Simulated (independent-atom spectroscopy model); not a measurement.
# X-ray reflectivity of Bi₂Se₃ / TiN / ZrN / PbS / Si

Model calculation of the specular X-ray reflectivity by Parratt recursion with Névot-Croce roughness and Henke factors; no beam divergence or background; θ is the grazing angle of incidence, not 2θ. Photon energy 8047.8 eV; layers from the top.

```csv
layer,density (g/cm³),thickness (nm),roughness of its top (nm)
Bi₂Se₃,6.14,2.82,0.85
TiN,5.03,3.32,0.55
ZrN,6.83,36.5,0.13
PbS,6.75,4.2,0.4
Si,2.33,substrate,0.87
```

(θ (°), log₁₀ R): (0.070, -0.02), (0.090, -0.02), (0.110, -0.03), (0.130, -0.03), (0.150, -0.04), (0.170, -0.04), (0.190, -0.05), (0.210, -0.06), (0.230, -0.07), (0.250, -0.08), (0.270, -0.09), (0.290, -0.11), (0.310, -0.13), (0.330, -0.18), (0.350, -0.30), (0.370, -0.92), (0.390, -1.05), (0.410, -2.08), (0.430, -1.49), (0.450, -2.45), (0.470, -2.11), (0.490, -1.90), (0.510, -2.75), (0.530, -2.36), (0.550, -2.02), (0.570, -2.31), (0.590, -2.67), (0.610, -2.24), (0.630, -2.18), (0.650, -2.47), (0.670, -2.61), (0.690, -2.37), (0.710, -2.36), (0.730, -2.64), (0.750, -2.79), (0.770, -2.58), (0.790, -2.56), (0.810, -2.83), (0.830, -3.16), (0.850, -2.94), (0.870, -2.81), (0.890, -3.00), (0.910, -3.57), (0.930, -3.59), (0.950, -3.22), (0.970, -3.24), (0.990, -3.69), (1.010, -5.19), (1.030, -3.91), (1.050, -3.65), (1.070, -3.89), (1.090, -4.78), (1.110, -4.42), (1.130, -4.02), (1.150, -4.17), (1.170, -5.12), (1.190, -4.56), (1.210, -4.03), (1.230, -4.01), (1.250, -4.45)

The reflectivity stays below one half from 0.35° on. Away from its ends the grid shows 11 minima deeper than 0.02 in log₁₀ R, and log₁₀ R is -4.4 at 1.25°.
